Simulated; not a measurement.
# Data sheet: Ta₂C (DFT)

Ta₂C:
```cif
data_C2Ta4
_chemical_formula_sum 'Ta4 C2'
_space_group_name_H-M_alt 'P4/nmm :1'
_space_group_IT_number 129
_space_group_name_Hall 'P 4ab 2ab -1ab'
_cell_length_a 3.48502
_cell_length_b 3.48502
_cell_length_c 6.46691
_cell_angle_alpha 90.000
_cell_angle_beta 90.000
_cell_angle_gamma 90.000
loop_
_space_group_symop_operation_xyz
  'x, y, z'
  '-y+1/2, x+1/2, z'
  '-x, -y, z'
  'y+1/2, -x+1/2, z'
  'x+1/2, -y+1/2, -z'
  '-y, -x, -z'
  '-x+1/2, y+1/2, -z'
  'y, x, -z'
  '-x+1/2, -y+1/2, -z'
  'y, -x, -z'
  'x+1/2, y+1/2, -z'
  '-y, x, -z'
  '-x, y, z'
  'y+1/2, x+1/2, z'
  'x, -y, z'
  '-y+1/2, -x+1/2, z'
loop_
_atom_site_label
_atom_site_type_symbol
_atom_site_symmetry_multiplicity
_atom_site_Wyckoff_symbol
_atom_site_fract_x
_atom_site_fract_y
_atom_site_fract_z
_atom_site_occupancy
Ta1 Ta 2 a 0.00000 0.00000 0.00000 1
Ta2 Ta 2 c 0.50000 0.00000 0.36744 1
C1 C 2 c 0.00000 0.50000 0.27495 1
```

Space group P4/nmm (No. 129); conventional cell a = b = 3.485 Å, c = 6.467 Å, α = β = γ = 90.00°.

Method: DFT-PBEsol with PAW potentials. Structure relaxed to zero pressure with the same functional. Other levels are named where they apply.

Cell and energy:

```json
{
  "volume_per_atom": "13.09 Å³",
  "density": "15.81 g/cm³",
  "Formation energy from the elements (no fitted shifts)": "0.31 eV/atom"
}
```

Electronic structure:

```json
{
 "electronic_character": "metallic (no gap)",
 "Density of states at the Fermi level": "0.37 states/eV per atom (mean over ±0.08 eV)",
 "Gap with spin–orbit coupling": "none (metallic)"
}
```

Mechanics:

```json
{
 "Bulk modulus (Birch–Murnaghan fit)": "268 GPa",
 "Pressure derivative B′": "4.3"
}
```

Phonons:

```json
{
 "highest_zone_centre_frequency": "460 cm^-1",
 "zone_centre_stability": "no imaginary mode at Γ"
}
```

The cell is a constructed one: a structure type filled with these elements; neither database checked (COD, Materials Project) lists it. COD files the formula under space group No. 164, so this cell is another polymorph or a model. Its standing as an ambient phase is unchecked. The PBEsol relaxation kept the symmetry of its start. The run is not spin-polarised. As this level gives no gap, phonon frequencies hold no LO–TO term and depend on the k-mesh and smearing (Fermi–Dirac, 0.1 eV here). The references are the lowest solids computed at this level, not always the standard phases. Scalar-relativistic: spin–orbit coupling is off unless named, which matters more the heavier the elements.

Potentials: the earlier of the program's two PAW sets. The files were generated under PBE; for other functionals the program regenerates the frozen cores, and for LDA and PBEsol the local potential too.
